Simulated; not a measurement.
SiMo3 (A15 (Cr3Si type)), relaxed and computed with several functionals (plane waves, PAW).

```tsv
functional	a (Å)	ΔH_f (eV/atom)	B₀ by P(V) fit (GPa)
PBEsol	?	?	?
PBE	4.905	-0.32	249
LDA	4.833	-0.37	279
```

**Question.** What belongs in the gaps?

**Answer.** 
- PBEsol, a (Å): 4.860
- PBEsol, ΔH_f (eV/atom): -0.37
- PBEsol, B₀ by P(V) fit (GPa): 268

All cells were relaxed under the symmetry of their starts (and spin orders); stability against distortions was not tested throughout. Rows with no word on spin ran without spin polarisation. Spin–orbit coupling is left out wherever it is not named.

Potentials: the later of the program's two PAW sets.

The program is a plane-wave DFT code.

Formation energies count from the lowest solids of the elements computed at the same level, not from gases.
